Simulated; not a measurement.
Relaxing Rb$_{2}$Pt

Method: DFT PBE, scalar-relativistic, plane waves, PAW. (420 eV cutoff, 9×9×12 k-mesh, Gaussian smearing of 0.10 eV, no spin polarisation)

What was changed in Li2Pt: Li → Rb on all its sites, cell and atoms relaxed.

Spin–orbit coupling is left out, which can shift energies with elements as heavy as these.

Input:

```yaml
crystal:
  lattice:
    - [5.4927504122, 0.0, 0.0]
    - [-2.7463752062, 4.7568613936, 0.0]
    - [0.0, 0.0, 3.4830031553]
  atoms:
    - { symbol: Rb, position: [0.3333333333, 0.6666666667, 0.5] }
    - { symbol: Rb, position: [0.6666666667, 0.3333333333, 0.5] }
    - { symbol: Pt, position: [0.0, 0.0, 0.0] }
basis:
  ecutwfc: 420
kpoints:
  mp_grid: { grid: [9, 9, 12] }
hamiltonian:
  xc: pbe
scf:
  occupations: { method: gaussian, width: 0.1 }
output:
  forces: true
  stress: true
  eigenvalues: true
relax:
  adjacent_minimum: "off"
  f_tol: 0.01
  max_steps: 60
  cell: { stress_tol: 0.1 }
```

F is the free energy. Steps run on the plane waves of an earlier cell, but the last one, and at times one on the way, on a freshly chosen basis, so a repeated geometry can differ a little in energy.

Steps:

```csv
step,F − F(1) (eV),largest force component (eV/Å),V (Å³/atom),P (GPa)
1,0.0000,0.000,30.335,1.59
2,-0.0255,0.000,31.597,0.59
3,-0.0313,0.000,32.463,0.10
4,-0.0320,0.000,32.740,-0.01
5,-0.0322,0.000,32.806,-0.01
6,-0.0326,0.000,32.806,-0.02
```

Relaxed structure:

```xyz
3
Lattice="5.6166 0.0000 0.0000 -2.8083 4.8641 0.0000 0.0000 0.0000 3.6024" Properties=species:S:1:pos:R:3 pbc="T T T"
Rb    0.0000    3.2427    1.8012
Rb    2.8083    1.6214    1.8012
Pt    0.0000    0.0000    0.0000
```

The structure is hexagonal, space group P6/mmm (No. 191). Conventional cell: a = 5.617 Å, b = 5.617 Å, c = 3.602 Å, α = 90.00°, β = 90.00°, γ = 120.00°. Around Rb (site symmetry -6m2) lie 5 Rb at 3.24 to 3.60 Å and 6 Pt at 3.71 Å. Around Pt (site symmetry 6/mmm) lie 2 Pt at 3.60 Å and 12 Rb at 3.71 Å.

The run converged. The run took of the order of 40 core-seconds.